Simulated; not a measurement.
Formation energy of CrB-type ThB

Method: LDA, scalar-relativistic; no spin polarisation; PAW, 420 eV, Γ-centred 10×10×10 mesh, 0.05 eV Gaussian smearing; PAW files: the program's generated set soft_2.

The structure was built from a prototype; whether the compound forms in it isn't claimed.

The structure is orthorhombic, space group Cmcm (No. 63). Conventional cell: a = 3.648 Å, b = 13.140 Å, c = 3.199 Å, α = 90.00°, β = 90.00°, γ = 90.00°. Th (site symmetry m2m) has 6 B at 2.69 to 2.75 Å as nearest neighbours. B (site symmetry m2m) is surrounded by 2 B at 1.74 Å. (Shells end 15 % past the nearest neighbour.)

The elements were computed in their standard states with the same datasets, cutoff and functional (metals past bismuth relaxed, though not below 94.5 % of their measured volumes, the rest of the way estimated from pressure and bulk modulus). Absolute energies hang on the potentials; compare differences alone.

Energy of the relaxed cell (4 atoms, smearing extrapolated to zero): -26045.384 eV. Elements, in eV/atom: Th -12872.385, B -149.774.

**Question.** What is the formation energy?

**Answer.** [-26045.384 − (2 × -12872.385 + 2 × -149.774)] / 4 = -0.27 eV/atom, or -26 kJ per mole of atoms.

The value is for 0 K, without zero-point energy. A negative value shows stability against the elements alone, not against other compounds or structures.

Spin–orbit coupling, which matters for such heavy elements, is left out.

Run time: the LDA single point behind this (4 atoms in its input) needed 37 s (wall time) on 4 threads (processor not recorded). The program was a development build.
